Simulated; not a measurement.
Relaxed-ion elastic tensor of C in space group R-3m (No. 166; C on 6c, C on 6c, C on 6c) in GPa (Voigt order), PBEsol (plane waves, PAW); density 3.55 g/cm³, 5.62 Å³ per atom.

|  | 1 | 2 | 3 | 4 | 5 | 6 |
|---|---|---|---|---|---|---|
| 1 | 1200 | 107 | 34.4 | 17.5 | 0.0 | 0.0 |
| 2 | 107 | 1200 | 34.4 | -17.5 | 0.0 | 0.0 |
| 3 | 34.4 | 34.4 | 1290 | 0.0 | 0.0 | 0.0 |
| 4 | 17.5 | -17.5 | 0.0 | 474 | 0.0 | 0.0 |
| 5 | 0.0 | 0.0 | 0.0 | 0.0 | 474 | 17.5 |
| 6 | 0.0 | 0.0 | 0.0 | 0.0 | 17.5 | 548 |

Q: Is the crystal mechanically stable?

A: Yes: the smallest eigenvalue of C is 470 GPa.

Q: Work out the Voigt, Reuss and Hill averages.

A: K_V = 450, K_R = 450, K_H = 450; G_V = 534, G_R = 528, G_H = 531 GPa.

Q: Give Young's modulus, Poisson's ratio, Pugh's ratio and the universal anisotropy index.

A: E = 9KG/(3K + G) = 1140 GPa; ν = 0.08; K/G = 0.85 (brittle by the Pugh limit of 1.75); A_U = 5G_V/G_R + K_V/K_R − 6 = 0.06.

Q: Estimate the sound speeds and the Debye temperature.

A: v_l = √((K + 4G/3)/ρ) = 18100 m/s, v_t = √(G/ρ) = 12200 m/s, mean 13300 m/s; Θ = (h/k)(3n/4πV)^(1/3) v_m = 2240 K.

Q: Solve the Christoffel equation for the three sound speeds along x, y, z.

A: Eigenvalues of C_ijkl n_j n_l equal ρv². In km/s, slowest first: x 11.51, 12.47, 18.42; y 11.55, 12.43, 18.42; z 11.56, 11.56, 19.10.

Q: How much does each axis shrink under pressure?

A: Linear compressibilities β_i = Σ_j S_ij (j = 1 to 3): x 0.74, y 0.74, z 0.73 per TPa.

The start of the workflow was typed in or built on a structure type; the Crystallography Open Database files this formula in space group No. 166, but the cells were not matched. It is not the phase usual at ambient conditions (space group No. 194, 227). The cell was relaxed with PBEsol under the symmetry of its start; of distortions, only those at the zone centre were tested.

Potentials: the later of the program's two PAW sets.
